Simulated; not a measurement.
Na (hcp (Mg type), space group No. 194) at seven volumes, the unnamed program at the LDA level (PAW), shape and atoms relaxed at each. One row is withheld.

| V (Å³/atom) | P (GPa) |
|---|---|
| 30.370 | ? |
| 31.371 | 0.63 |
| 32.373 | 0.29 |
| 33.374 | 0.00 |
| 34.375 | -0.26 |
| 35.376 | -0.48 |
| 36.378 | -0.67 |

Problem. Fit the shown pressures and predict the withheld one.

Solution. P = (3/2)B₀(x^(7/2) − x^(5/2))[1 + (3/4)(B′ − 4)(x − 1)] with x = (V₀/V)^(2/3). Least squares on the six rows gives V₀ = 33.363 Å³/atom, B₀ = 9.1 GPa, B′ = 3.75. At V = 30.370, x = 1.0647 and P = 1.02 GPa. The run itself gave 1.02 GPa.

Space group P6_3/mmc (hcp (Mg type)). The workflow started from a Materials Project entry (that database holds measured and hypothetical structures alike); the Crystallography Open Database files this formula in space group No. 194, but the cells were not matched. It is not the phase usual at ambient conditions (space group No. 229). Symmetry was held in the LDA relaxation; of distortions, only those at the zone centre were tested.

Potentials: the earlier of the program's two PAW sets. The files were generated under PBE; for other functionals the program regenerates the frozen cores, and for LDA and PBEsol the local potential too.
